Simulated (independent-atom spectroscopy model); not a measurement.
Calculated for a thin film: kinematic factor at the mean atomic weight, Rutherford cross section in the laboratory frame with L'Ecuyer screening, area = atoms × cross section. Energy loss, isotope splitting and nuclear resonances are left out, resolution is ideal, and atoms about as light as the ion give no peak. Conditions: 2 MeV ⁴He ions, scattering angle 150°.

**Question.** Which composition gives this spectrum?

```
energy (keV)  relative intensity
         770                13.3
        1075                10.7
        1491                20.3
        1769               100.0
```

In this model the signal per atom, relative to the largest, is 0.0222 for the peak at 770, 0.0533 for the peak at 1075, 0.203 for the peak at 1491, 1.00 for the peak at 1769.

A. Mg₂V₂SbO₅
B. Mg₂V₂SbO₈
C. Mg₂VSbO₆
D. Mg₂V₂SbO₆

**Answer.** C. Assignments: 770 O, 1075 Mg, 1491 V, 1769 Sb. Intensity over signal per atom gives O 13.3/0.0222 ≈ 600, Mg 10.7/0.0533 ≈ 200, V 20.3/0.203 ≈ 100, Sb 100.0/1.00 ≈ 100, in the ratio 6 : 2 : 1 : 1.
